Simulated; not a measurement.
# Mn$_{3}$IrN, several self-consistent solutions

```
CELL_PARAMETERS angstrom
7.82600 0.00000 0.00000
0.00000 3.91300 0.00000
0.00000 0.00000 3.91300
ATOMIC_POSITIONS crystal
Mn 0.00000 0.50000 0.50000
Mn 0.25000 0.00000 0.50000
Mn 0.25000 0.50000 0.00000
Ir 0.00000 0.00000 0.00000
N 0.25000 0.50000 0.50000
Mn 0.50000 0.50000 0.50000
Mn 0.75000 0.00000 0.50000
Mn 0.75000 0.50000 0.00000
Ir 0.50000 0.00000 0.00000
N 0.75000 0.50000 0.50000
```

All energies were calculated with an electronic-structure code (r2SCAN; 500 eV; 4×7×7 Γ-centred mesh; fermi-dirac occupations of width 0.050 eV). The atoms are fixed and numbered as listed; spin is collinear, without spin-orbit coupling.

The cycle has several fixed points for this cell. Moments (μB):

| state | Mn1 | Mn2 | Mn3 | Mn6 | Mn7 | Mn8 | other atoms together | size of the net moment a cell |
| --- | --- | --- | --- | --- | --- | --- | --- | --- |
| A | 0.00 | 0.00 | 0.00 | 0.00 | 0.00 | 0.00 | 0.00 | 0.00 |
| B | 2.85 | 3.06 | -3.06 | -2.85 | 3.06 | -3.06 | 0.00 | 0.00 |
| C | 3.06 | 3.10 | -3.00 | 3.06 | -3.07 | -3.04 | 0.03 | 0.16 |
| D | 2.98 | 2.99 | 2.99 | 2.98 | 2.99 | 2.99 | 0.35 | 20.50 |
| E | 2.90 | 3.06 | -3.06 | -2.90 | -3.06 | 3.06 | 0.00 | 0.00 |
| F | 2.96 | 3.15 | 3.15 | -2.96 | -3.15 | -3.15 | 0.00 | 0.00 |

Site moments are taken in small spheres that don't touch (radius about 0.4 of the atom's shortest bond), so those of the magnetic atoms read low, and they needn't add up to the net moment. State A was run without spin polarisation.

**Question.** What is the order in energy at zero smearing?

**Answer.** State E (antiparallel, compensated) comes first by a margin too small to trust; F (antiparallel, compensated) lies 2.6 meV above it, C (antiparallel, compensated) lies 10.3 meV above it, B (antiparallel, compensated) lies 33 meV above it, D (parallel moments) lies 129 meV above it, A (without moments) lies 802 meV above it, all counted an atom of the cell. The two lowest differ by only 4.4 meV for each atom with a column above, which mesh or functional could overturn.

**Question.** Which states have a gap on the mesh, and what pressure does each exert on this cell?

**Answer.** A: no gap, -34.2 GPa; B: no gap, 1.1 GPa; C: no gap, 2.7 GPa; D: no gap, 3.0 GPa; E: no gap, 1.1 GPa; F: no gap, 3.7 GPa (positive in compression). Moments take up room: without them the pressure is lower, so that state wants a smaller cell.

**Question.** How much does the cell gain by forming moments?

**Answer.** 802 meV an atom of the cell, or 1337 meV for each Mn atom, against state A, which has none. In a metal like this the level decides whether moments form at all, so this is no ordering energy.

Of 5 runs begun from atoms with typed moments, each in a different pattern, 1 ended in state E: one start isn't enough to call a state the ground state.

The cell is that of a Crystallography Open Database entry, unchanged but doubled along one cell vector so that moments can oppose.

Caveats: only orders that fit this cell and collinear spins were tried, so the true order may need a larger cell or canted moments; atoms and cell are not relaxed, and each state would relax in its own way; r2SCAN overestimates the moments and magnetic energies of itinerant metals, and can make a paramagnetic metal magnetic; the k mesh is coarse, so differences of a few meV are uncertain where a state is a metal; one start a pattern, so a lower state of the same pattern may exist; the nearest magnetic atoms form triangles, which frustrates antiparallel coupling, so the true order may be non-collinear or need another cell.
